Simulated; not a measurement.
WN$_{4}$Si$_{2}$:
```
CELL_PARAMETERS angstrom
      2.89071     0.00000     0.00000
     -1.44535     2.50343     0.00000
      0.00000     0.00000    40.00000
ATOMIC_POSITIONS crystal
  N  0.33333 0.66667 0.41310
  Si 0.66667 0.33333 0.42543
  N  0.66667 0.33333 0.46875
  W  0.00000 0.00000 0.50000
  N  0.66667 0.33333 0.53125
  Si 0.66667 0.33333 0.57457
  N  0.33333 0.66667 0.58690
```
The layer is periodic in x and y and isolated along z.

Relaxed with r²SCAN+D4.

Task: All from the unnamed program at the r²SCAN+D4 level (PAW), unless another level is named. Give the HSE06 gap on the r²SCAN+D4 cell.

Result: 2.71 eV.

Task: Predict the ionisation potential (Kohn–Sham).

Result: 5.18 eV.

Task: And the gap with spin–orbit coupling?

Result: 2.23 eV.

Task: Predict the HSE06 ionisation potential.

Result: 5.53 eV.

Task: Next, the hole effective mass, in the valley at Γ?

Result: 1.2 mₑ.

Task: Next, the band gap?

Result: 2.24 eV (indirect).

Space group P-6m2 (MA2Z4 (prismatic core, outer Z over the empty site)-type). The layer was typed in or built on a layer type; whether it exists free-standing was not checked. Symmetry was held in the r²SCAN+D4 relaxation; its stability against distortions is not shown here. The run is not spin-polarised. Spin–orbit coupling is left out wherever it is not named.

Potentials: the later of the program's two PAW sets.
